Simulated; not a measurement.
K$_{2}$Se (anti-fluorite, space group No. 225), PBEsol (plane waves, PAW), all energies at zero smearing, with the estimated change up to a 700 eV cutoff added, with one set of potentials and settings (totals compare only within such a set). Cell of 3 atoms (2 K, 1 Se): -8459.532 eV.

| element | reference phase | E (eV/atom) |
|---|---|---|
| K | Im-3m, 1 atoms in the cell | -1516.0300 |
| Se | P3_121, 3 atoms in the cell | -5424.2079 |

Formation energy per atom, worked out: (-8459.532 − 2×(-1516.0300) − 1×(-5424.2079))/3 = -1.088 eV/atom (-105 kJ per mol of atoms), at 0 K, without zero-point energy or fitted corrections.

Space group Fm-3m (anti-fluorite). The first step of the workflow began from a Materials Project structure, measured or hypothetical; the Crystallography Open Database files this formula in space group No. 225, but the cells were not matched. Its standing as an ambient phase is unchecked. The cell was relaxed with PBEsol under the symmetry of its start; its stability against distortions is not shown here. The references are the lowest solids computed at this level, not always the standard phases.

Potentials: the later of the program's two PAW sets.
